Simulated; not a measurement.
## antiNiAs-structured PaSb

Level of theory: DFT, PBE, scalar-relativistic, collinear spin; plane waves to 420 eV with PAW datasets, Γ-centred 7×7×2 mesh, 0.05 eV Gaussian smearing; PAW files: the program's generated set soft_2.

```yaml
crystal:
  lattice:
    - [4.13684, -0.00008, 0.00000]
    - [-2.06849, 3.58274, 0.00000]
    - [0.00000, 0.00000, 15.62762]
  atoms:
    - { symbol: Pa, position: [0.33330, 0.66665, 0.12500] }
    - { symbol: Pa, position: [0.66670, 0.33335, 0.37500] }
    - { symbol: Sb, position: [0.00000, 0.00000, 0.00000] }
    - { symbol: Sb, position: [0.00000, 0.00000, 0.25000] }
    - { symbol: Pa, position: [0.33330, 0.66665, 0.62500] }
    - { symbol: Pa, position: [0.66670, 0.33335, 0.87500] }
    - { symbol: Sb, position: [0.00000, 0.00000, 0.50000] }
    - { symbol: Sb, position: [0.00000, 0.00000, 0.75000] }
```

This is a trial structure: such lanthanide and actinide compounds mostly take the rock-salt structure.

Starting moments: Pa 0.05 μB on each such atom, all parallel.

The cell above (space group P6_3/mmc at a tolerance of 0.05 Å) comes from a relaxation within its symmetry on a finer mesh. All atoms were then moved at random (spread 0.10 Å) and the cell was relaxed without symmetry at fixed volume.

What does it relax into?

It returns: the energy ends 0.2 meV/atom under the undisturbed cell and space group P6_3/mmc is found again (tolerance 0.05 Å). The test covers only distortions that fit this cell.

Scalar-relativistic only: spin–orbit splittings of the heavy atoms' levels are missing. The starting moments died out; a magnetic state reached from other starts isn't excluded. The k-mesh is coarse, so small energy differences aren't converged.

The open shells may stand above their lowest state.

Wall-clock times with 8 atoms in the input, where recorded: PBE single point, 83 s; PBE fixed-volume relaxation, 19 min. They ran on 2 threads of Arm Neoverse V1. Launch command: `dft run input.yaml --threads 2 --pin off --max-ram 3072MiB --backend cpu --events-out ev --progress --plain --runs-dir out`. The times give a sense of scale, and aren't a controlled comparison. The hosts were shared, so the times are rough. The program was a development build.
